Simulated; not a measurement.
MgTe in space group P6_3mc (No. 186; Pearson symbol hP12) at seven volumes, DFT-r²SCAN with PAW potentials, shape and atoms relaxed at each. One row is withheld.

```tsv
V (Å³/atom)	P (GPa)
30.755	4.27
31.769	2.62
32.783	?
33.797	0.00
34.811	-1.05
35.824	-1.94
36.838	-2.71
```

Question: Fit the shown pressures and predict the withheld one.

Answer: Third-order Birch–Murnaghan: P = (3/2)B₀(x^(7/2) − x^(5/2))[1 + (3/4)(B′ − 4)(x − 1)] with x = (V₀/V)^(2/3). Least squares on the six rows gives V₀ = 33.793 Å³/atom, B₀ = 37.43 GPa, B′ = 4.06. At V = 32.783, x = 1.0204 and P = 1.21 GPa. The run itself gave 1.21 GPa.

The cell is a constructed one: a structure type filled with these elements; the Crystallography Open Database files this formula in space group No. 186, but the cells were not matched. Its standing as an ambient phase is unchecked. Symmetry was held in the r²SCAN relaxation; whether a distortion lowers the energy is not shown. Spin–orbit coupling is left out wherever it is not named.

Potentials: the later of the program's two PAW sets.
